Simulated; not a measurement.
With DFT-r²SCAN with PAW potentials, AlSiSnN in the trigonal phase (R3m; Al on 3a, N on 3a, Sn on 3a, Si on 3a) relaxes to a = 3.773 Å, c = 18.495 Å. Si has 4 nearest neighbours from 2.40 Å (tetrahedral). Against the elements it lies at 0.24 eV/atom, with no fitted shifts.

Electronic character: metallic (no gap).

The bulk modulus is 81.7 GPa. Bader charges are Al +2.05, N -1.71, Sn +1.21, Si -1.56 e.

The start of the workflow was typed in or built on a structure type; neither database checked (COD, Materials Project) lists it. Its standing as an ambient phase is unchecked. The cell was relaxed with r²SCAN under the symmetry of its start; its stability against distortions is not shown here. Its formation energy is positive at this level, so the cell may be metastable or incomplete. The references are the lowest solids computed at this level, not always the standard phases (solids in place of the gases). Spin–orbit coupling is left out wherever it is not named.

Potentials: the earlier of the program's two PAW sets. The files were generated under PBE; for other functionals the program regenerates the frozen cores, and for LDA and PBEsol the local potential too.
